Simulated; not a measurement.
# How far is this CoSi4Ni3 from the hull?

These are results of DFT PBE, scalar-relativistic, plane waves, PAW, not measurements. Settings: cutoff 420 eV, Γ-centred meshes spaced at most about 0.3 Å⁻¹, and about 0.25 Å⁻¹ or finer for metals (2π included), Gaussian smearing. No spin polarisation.

The zero of energy is the elements' standard structures at the same level; no fitted shifts are applied.

Temperature and zero-point effects are left out.

The competitors are the elements and 16 reference phases of this chemical system (from databases or known types, among them Co2Si, Co3Si, CoSi, CoSi2, CoSi3, CoSi4Ni, CoSiNi, Si2Ni), relaxed at the same level; some compounds that the Crystallography Open Database lists (Si12Ni31) aren't among them, so the margin is a lower bound.

The candidate was reached from: Ni/Co ordered on a cell of SiNi.

```cif
data_structure
_symmetry_space_group_name_H-M 'Cmm2'
_symmetry_Int_Tables_number 35
_cell_length_a 6.1005
_cell_length_b 6.4247
_cell_length_c 4.7294
_cell_angle_alpha 90.000
_cell_angle_beta 90.000
_cell_angle_gamma 90.000
_cell_volume 185.36
loop_
_atom_site_label
_atom_site_type_symbol
_atom_site_symmetry_multiplicity
_atom_site_Wyckoff_symbol
_atom_site_fract_x
_atom_site_fract_y
_atom_site_fract_z
_atom_site_occupancy
Co1 Co 2 b 0.50000 0.00000 0.33375 1
Si1 Si 4 c 0.25000 0.75000 0.15914 1
Si2 Si 2 a 0.00000 0.00000 0.84222 1
Si3 Si 2 b 0.50000 0.00000 0.84231 1
Ni1 Ni 4 c 0.25000 0.75000 0.66011 1
Ni2 Ni 2 a 0.00000 0.00000 0.34323 1
```

Q: Where does it stand against these competitors?

A: Not stable. Its formation energy is -0.471 eV/atom. The lowest competing mixture at this composition is this:

```csv
phase,space group,source,share of atoms,ΔE_f (eV/atom)
CoSi,P2_13 (No. 198),Materials Project,0.2500,-0.606
SiNi,Pnma (No. 62),COD,0.7500,-0.505
```

The mixture lies at -0.530 eV/atom, and the candidate lies at least 59 meV/atom above it. The candidate matches no cell in the subsets of the Crystallography Open Database and the Materials Project at hand. Checks: no imaginary mode on a 2×2×2 q mesh.
